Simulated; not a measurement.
## ZrTlAs and its competing phases

Method: DFT PBE, scalar-relativistic, plane waves, PAW. Settings: cutoff 420 eV, Γ-centred meshes spaced at most about 0.3 Å⁻¹, and about 0.25 Å⁻¹ or finer for metals (2π included), Gaussian smearing. No spin polarisation.

Formation energies are uncorrected and refer to the elements' standard structures at the same level.

All energies are static (0 K, no zero-point motion). These runs have no spin–orbit coupling, which can matter for Tl. The reference form of As is held partly by dispersion forces, which this level lacks.

The competitors are the elements and 8 reference phases of this chemical system (from databases or known types: Tl3As, TlAs, Zr3As, Zr3As2, Zr3Tl, Zr7As4, ZrAs, ZrAs2), relaxed at the same level; other known phases may be missing.

The candidate was reached from: CaGaCu type (C2/m).

```cif
data_structure
_symmetry_space_group_name_H-M 'C2/m'
_symmetry_Int_Tables_number 12
_cell_length_a 9.6310
_cell_length_b 3.5647
_cell_length_c 8.9876
_cell_angle_alpha 90.000
_cell_angle_beta 101.282
_cell_angle_gamma 90.000
_cell_volume 302.59
loop_
_atom_site_label
_atom_site_type_symbol
_atom_site_symmetry_multiplicity
_atom_site_Wyckoff_symbol
_atom_site_fract_x
_atom_site_fract_y
_atom_site_fract_z
_atom_site_occupancy
Zr1 Zr 4 i 0.89341 0.50000 0.11013 1
Tl1 Tl 4 i 0.67078 0.50000 0.60847 1
As1 As 4 i 0.88249 0.00000 0.86459 1
```

Problem. Into what would it decompose?

Solution. Its formation energy is -0.443 eV/atom. The lowest competing mixture at this composition is this:

```
phase         space group             source  share of atoms  ΔE_f (eV/atom)
   Tl                   -            element          0.3333         -0.0058
 ZrAs  P6_3/mmc (No. 194)  Materials Project          0.6667          -1.167
```

The lowest database cell of Tl (-0.0058) lies slightly below the reference, hence the non-zero entry.

The mixture lies at -0.780 eV/atom, and the candidate lies 0.34 eV/atom above it. The candidate matches no cell in the subsets of the Crystallography Open Database and the Materials Project at hand. A phase this far over the hull is unlikely to be made.
